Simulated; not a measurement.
Total density of states per atom from r²SCAN (plane waves, PAW), in 0.25 eV bins, energy from the valence-band maximum:

(E (eV), states/eV/atom): (-7.85, 0.00); (-7.60, 0.00); (-7.35, 0.00); (-7.10, 0.00); (-6.85, 0.00); (-6.60, 0.00); (-6.35, 0.00); (-6.10, 0.00); (-5.85, 0.00); (-5.60, 0.00); (-5.35, 0.00); (-5.10, 0.00); (-4.85, 0.00); (-4.60, 0.00); (-4.35, 0.00); (-4.10, 0.00); (-3.85, 0.03); (-3.60, 0.29); (-3.35, 0.62); (-3.10, 1.24); (-2.85, 1.02); (-2.60, 0.42); (-2.35, 0.80); (-2.10, 0.87); (-1.85, 1.23); (-1.60, 1.25); (-1.35, 1.32); (-1.10, 1.05); (-0.85, 0.89); (-0.60, 0.59); (-0.35, 0.30); (-0.10, 0.09); (0.15, 0.00); (0.40, 0.00); (0.65, 0.00); (0.90, 0.00); (1.15, 0.00); (1.40, 0.00); (1.65, 0.00); (1.90, 0.00); (2.15, 0.07); (2.40, 0.18); (2.65, 0.33); (2.90, 0.44); (3.15, 0.61); (3.40, 0.45); (3.65, 0.57); (3.90, 0.51); (4.15, 0.58); (4.40, 0.53); (4.65, 0.91); (4.90, 1.40); (5.15, 0.96); (5.40, 1.01); (5.65, 0.58); (5.90, 0.69); (6.15, 0.64); (6.40, 0.60); (6.65, 0.66)

Question: Which compound is it?
(A) CoPdO2, R-3m (Pd on 3a, Co on 3b, O on 6c)
(B) LiYSe2, R-3m (Li on 3b, Y on 3a, Se on 6c)
(C) YAl2Ge2, P-3m1 (Y on 1a, Al on 2d, Ge on 2d)
(D) Li3In2, R-3m (Li on 6c, Li on 3a, In on 6c)

Answer: B, LiYSe2, R-3m (Li on 3b, Y on 3a, Se on 6c). Top 1 eV of the valence band: Se 4p 92 %, Y 4d 5 %. Bottom 1 eV of the conduction band: Y 4d 81 %, Se 4p 11 %. Projections are on Löwdin-orthogonalised atomic valence shells; empty p or d shells of many metals are not among them.

The workflow started from a Materials Project entry (that database holds measured and hypothetical structures alike); the Crystallography Open Database copy checked does not list it. With Li and Y taken as one species the cell has the higher symmetry Fm-3m, so it may be an ordered model of a mixed-site phase. Whether it is the stable phase at ambient conditions was not checked. The r²SCAN relaxation kept the symmetry of its start; its stability against distortions is not shown here. The run is not spin-polarised. Scalar-relativistic: spin–orbit coupling is off unless named, which matters more the heavier the elements.

Potentials: the later of the program's two PAW sets.
